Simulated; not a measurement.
An input:

Input:
```yaml
crystal:
  lattice:
    - [3.2814334586, 0.0, 0.0]
    - [-1.6407167293, 2.841804736, 0.0]
    - [0.0, 0.0, 5.3047946948]
  atoms:
    - { symbol: In, position: [0.3333333333, 0.6666666667, 0.25] }
    - { symbol: In, position: [0.6666666667, 0.3333333333, 0.75] }
kpoints:
  mp_grid: { grid: [14, 14, 8] }
basis: { xc_grid: 2 }
hamiltonian:
  xc: lda
  pseudopotentials: { kind: paw }
scf:
  occupations: { method: gaussian, width: 0.1 }
relax:
  f_tol: 0.01
  max_steps: 60
  cell: { stress_tol: 0.008 }
output: { eigenvalues: true }
```

Problem. How many symmetry operations and irreducible k-points will the run report?

Solution. 24 operations, 120 of 1568 k-points.

Problem. With a cutoff of 420 eV, how many plane waves at Γ in the starting cell, before the relaxation changes it?

Solution. 989.

It took about 50 core-seconds (a rough figure) on shared server cores.

Space group P6_3/mmc (hcp (Mg type)). The workflow started from a Materials Project entry (that database holds measured and hypothetical structures alike); the Crystallography Open Database copy checked does not list it. It is not the phase usual at ambient conditions (space group No. 139). Symmetry was held in the LDA relaxation; whether a distortion lowers the energy is not shown.

Potentials: the later of the program's two PAW sets.

The program is a plane-wave DFT code.
